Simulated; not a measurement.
W$_{2}$NS$_{2}$:
```
CELL_PARAMETERS angstrom
      3.03226     0.00000     0.00000
     -1.51613     2.62602     0.00000
      0.00000     0.00000    38.00000
ATOMIC_POSITIONS crystal
  S  0.00000 0.00000 0.42177
  W  0.66667 0.33333 0.46338
  N  0.00000 0.00000 0.50000
  W  0.33333 0.66667 0.53662
  S  0.00000 0.00000 0.57823
```
The layer is periodic in x and y and isolated along z.

Relaxed with r²SCAN+D4.

Problem. Tabulate the total density of states from r²SCAN+D4 in a plane-wave PAW code.

Solution. States/eV per cell of 5 atoms, means over 0.25 eV bins, energy of the bin centre from the Fermi level.

```
E (eV)  total
------  -----
-7.85    1.85
-7.60    4.84
-7.35    2.08
-7.10    6.16
-6.85    2.69
-6.60    3.61
-6.35    2.91
-6.10    2.93
-5.85    1.64
-5.60    2.13
-5.35    2.13
-5.10    2.76
-4.85    3.41
-4.60    4.34
-4.35    5.98
-4.10    3.26
-3.85    2.63
-3.60    2.46
-3.35    1.45
-3.10    0.93
-2.85    3.19
-2.60    2.58
-2.35    1.88
-2.10    1.72
-1.85    0.09
-1.60    0.03
-1.35    0.64
-1.10    0.56
-0.85    0.49
-0.60    0.50
-0.35    0.57
-0.10    1.66
0.15     3.08
0.40     2.32
0.65     3.30
0.90     3.65
1.15     4.95
1.40     9.10
1.65     5.30
1.90     4.84
2.15     4.30
2.40     4.83
2.65     1.90
2.90     2.34
3.15     2.08
3.40     2.25
```

Space group P-3m1 (M2XT2 MXene (hcp sites)-type). The layer was typed in or built on a layer type; whether it exists free-standing was not checked. Symmetry was held in the r²SCAN+D4 relaxation; its stability against distortions is not shown here. The workflow began spin-polarised and lost its moments. Scalar-relativistic: spin–orbit coupling is off unless named, which matters more the heavier the elements.

Potentials: the later of the program's two PAW sets.
